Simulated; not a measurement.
**Question.** HgF in space group I4/mmm (No. 139; Hg on 4e, F on 4e) is relaxed with DFT-PBE with PAW potentials. What lattice parameters of the conventional cell result?

**Answer.** a = 3.894 Å, c = 10.896 Å.

**Question.** Give the free coordinates with the occupied sites.

**Answer.** In one choice of origin and axes:

```json
[
 {"atom": "Hg", "site": "4e", "symmetry": "4mm", "x": "0.0000", "y": "0.0000", "z": "0.1174"},
 {"atom": "F", "site": "4e", "symmetry": "4mm", "x": "0.0000", "y": "0.0000", "z": "0.3133"}
]
```

**Question.** Is it a metal or does it have a gap at this level?

**Answer.** A gap of 2.10 eV, indirect.

The workflow started from a Materials Project entry (that database holds measured and hypothetical structures alike); the Crystallography Open Database files this formula in space group No. 139, but the cells were not matched. Its standing as an ambient phase is unchecked. The PBE relaxation kept the symmetry of its start; whether a distortion lowers the energy is not shown. A crystal of weakly bound molecules computed without a dispersion correction: the cell and the soft elastic constants depend strongly on that. Scalar-relativistic: spin–orbit coupling is off unless named, which matters more the heavier the elements.

Potentials: the later of the program's two PAW sets.
